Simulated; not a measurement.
## From formation energies to a reaction energy: Sn2TeAs2

Method: DFT PBE, scalar-relativistic, plane waves, PAW. All cells share a 420 eV cutoff and Γ-centred k meshes spaced at most about 0.3 Å⁻¹ (about 0.25 or finer for metals, 2π included). No spin polarisation.

Formation energies are uncorrected and refer to the elements' standard structures at the same level. The references include grey tin.

These are static total energies at zero pressure. Spin–orbit coupling, which can matter for Te, is left out. In Sn4As3 R-3m an odd number of electrons in the primitive cell allows no gap without spin; a larger cell or a magnetic state could open one. The reference forms of As and Te are held partly by dispersion forces, which this level lacks.

A trial structure of Sn2TeAs2 (reached from: TbSi2Pd2 type (I4/mmm); relaxed: space group I4/mmm (No. 139), a = 5.138 Å, c = 10.073 Å) has a formation energy of 0.177 eV/atom. At its composition the lowest mixture among the elements and 10 reference phases computed alike (others may be missing) consists of these:

| phase | source | ΔE_f (eV/atom) |
| --- | --- | --- |
| As (solid) | element | -0.001 |
| Sn4As3 (R-3m) | COD | -0.074 |
| SnTe (Fm-3m) | Materials Project | -0.288 |

The lowest database cell of As (-0.001) lies slightly below the reference, hence the non-zero entry.

Question: Write the balanced decomposition and find its energy per atom, per formula unit and per mole of formula units.

Answer: Balancing Sn, Te and As gives 4 Sn2TeAs2 → 5 As + Sn4As3 + 4 SnTe. The left side holds 20 atoms, and the products take 5/20 (As), 7/20 (Sn4As3) and 8/20 (SnTe) of them. The mixture therefore lies at 5/20 × (-0.001) + 7/20 × (-0.074) + 8/20 × (-0.288) = -0.141 eV/atom. The reaction energy is -0.141 − (0.177) = -0.318 eV/atom. Times 5 atoms that is -1.590 eV per Sn2TeAs2, and times 96.485 it is -153 kJ per mole of Sn2TeAs2. Decomposition is downhill, so the trial structure is unstable against this mixture.
